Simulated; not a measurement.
Ti2F2N:
```yaml
crystal:
  lattice:
    - [3.06112, 0.00000, 0.00000]
    - [-1.53056, 2.65101, 0.00000]
    - [0.00000, 0.00000, 36.00000]
  atoms:
    - { symbol: F, position: [0.33333, 0.66667, 0.43575] }
    - { symbol: Ti, position: [0.66667, 0.33333, 0.47041] }
    - { symbol: N, position: [0.00000, 0.00000, 0.50000] }
    - { symbol: Ti, position: [0.33333, 0.66667, 0.52959] }
    - { symbol: F, position: [0.66667, 0.33333, 0.56425] }
```
The layer is periodic in x and y and isolated along z.

Relaxed with PBE.

Question: All from PBE in a plane-wave PAW code, unless another level is named. Give the electronic character.

Answer: metallic.

Question: Give the work function.

Answer: 4.46 eV.

Space group P-3m1 (M2XT2 MXene (fcc sites)-type). The layer was typed in or built on a layer type; whether it exists free-standing was not checked. The cell was relaxed with PBE under the symmetry of its start; whether a distortion lowers the energy is not shown. The workflow began spin-polarised and lost its moments. The compound may be a true metal, but semilocal functionals without U, or a wrong spin order, can also close a gap.

Potentials: the later of the program's two PAW sets.
